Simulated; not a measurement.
Given:

NiO:
```
CELL_PARAMETERS angstrom
      1.47747     0.85302     4.81194
     -1.47747     0.85302     4.81194
      0.00000    -1.70604     4.81194
ATOMIC_POSITIONS crystal
  O  0.25000 0.25000 0.25000
  Ni 0.00000 0.00000 0.00000
  O  0.75000 0.75000 0.75000
  Ni 0.50000 0.50000 0.50000
```
Starting moments (μB, in the order of the atoms O Ni O Ni): 0.0 1.7 0.0 -1.7.

This is the HSE06-relaxed structure.

Question: All from DFT-HSE06 with PAW potentials, unless another level is named. Give the smallest direct gap on the standard path.

Answer: 5.01 eV.

Question: What about the band gap?

Answer: 4.51 eV (indirect).

Question: Next, the conduction-band minimum?

Answer: at Γ.

Question: Predict the valence-band maximum.

Answer: at T.

Space group Fm-3m (rock salt). The HSE06 relaxation kept the symmetry of its start, as lowered by the spin order. The final state is antiferromagnetic, chosen from 3 collinear starts compared on coarse meshes with r²SCAN (ties went to the first, and starts can fall back to one state), not a proven ground state. Textbook magnetic order: antiferromagnetic. Other orbital occupations within this spin state were not tried. The hybrid was solved on a coarse mesh, the path and, where they were found, the r²SCAN edge points; its band edges are the extreme levels among these. Point labels and valley counts follow the cell and symmetry of the run, lower than the named group.

Potentials: the later of the program's two PAW sets.
